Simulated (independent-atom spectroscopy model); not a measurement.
## Ce₂NiSn₂Pt: ion backscattering

Material: Ce₂NiSn₂Pt, density 9.579 g/cm³ (from a DFT-relaxed cell). Simulated ion backscattering from a thin film (Rutherford cross sections with L'Ecuyer screening, mean atomic weights, no energy loss or resonances); ideal resolution, and atoms about as light as the ion give no peak.

Conditions: 2 MeV ⁴He ions, scattering angle 170°.

```
energy (keV)  assignment  relative intensity  kinematic factor  cross section (b/sr)
        1525          Ni                11.6            0.7625                  1.02
        1749          Sn                74.4            0.8747                  3.25
        1786          Ce               100.0            0.8928                  4.37
        1844          Pt                90.0            0.9218                  7.87
```
